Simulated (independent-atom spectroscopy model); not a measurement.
# HoGePd: electron backscattering and penetration

Material: HoGePd, density 10.196 g/cm³ (from a DFT-relaxed cell). Monte Carlo simulation with 6000 electron tracks, free-atom Dirac elastic cross sections and the Joy-Luo stopping power; no straggling, secondaries or channelling.

Beam tilt 0° from the normal.

| beam (keV) | backscatter coefficient | mean exit energy / beam energy | depth holding 99 % of tracks (nm) | median deposition depth (nm) | radius holding 90 % of exits (nm) |
| --- | --- | --- | --- | --- | --- |
| 2 | 0.40 | 0.71 | 33 | 9.1 | 14 |
| 5 | 0.39 | 0.73 | 110 | 32 | 54 |
| 50 | 0.41 | 0.74 | 4200 | 1200 | 2300 |

Run: 1.3 s of CPU time on 1 thread of Intel(R) Xeon(R) Processor @ 2.60GHz (shared host), peak memory 0.87 GiB.
